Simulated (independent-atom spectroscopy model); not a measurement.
Simulated: specular X-ray reflectivity by Parratt recursion with Névot-Croce roughness and Henke factors; no beam divergence or background; θ is the grazing angle of incidence, not 2θ. Photon energy 17479.3 eV (λ = 0.7093 Å).

Task: A film of InP lies on GaN (density 6.15 g/cm³, roughness 0.19 nm). What thickness, density and surface roughness give this curve?

```
θ (°)  log₁₀ R
  0.1    -0.02
 0.15    -0.11
  0.2    -1.81
 0.25    -2.90
  0.3    -2.83
 0.35    -2.76
  0.4    -2.83
 0.45    -3.00
  0.5    -3.26
 0.55    -3.63
  0.6    -4.12
 0.65    -4.59
  0.7    -4.50
 0.75    -4.29
  0.8    -4.21
 0.85    -4.25
  0.9    -4.40
 0.95    -4.65
    1    -5.03
 1.05    -5.52
  1.1    -5.61
 1.15    -5.33
  1.2    -5.15
 1.25    -5.12
  1.3    -5.19
 1.35    -5.37
  1.4    -5.68
 1.45    -6.16
  1.5    -6.56
 1.55    -6.26
  1.6    -5.99
 1.65    -5.88
  1.7    -5.89
 1.75    -6.01
  1.8    -6.26
 1.85    -6.67
  1.9    -7.29
 1.95    -7.25
    2    -6.83
 2.05    -6.62
  2.1    -6.57
 2.15    -6.64
  2.2    -6.83
 2.25    -7.17
  2.3    -7.76
 2.35    -8.38
  2.4    -7.75
 2.45    -7.40
  2.5    -7.28
 2.55    -7.29
  2.6    -7.42
 2.65    -7.69
  2.7    -8.17
```

Result: The curve was made with thickness 4.79 nm, density 4.5 g/cm³ and roughness 0.23 nm. In a fit the fringe spacing fixes the thickness, the fringe contrast the density (the film is lighter than the substrate, whose critical angle can dominate), and the decay at high angle the roughness. Three successive clear minima on this grid, from 1.5° to 2.35°, give λ/(2Δsin θ) ≈ 4.8 nm without a refraction correction.
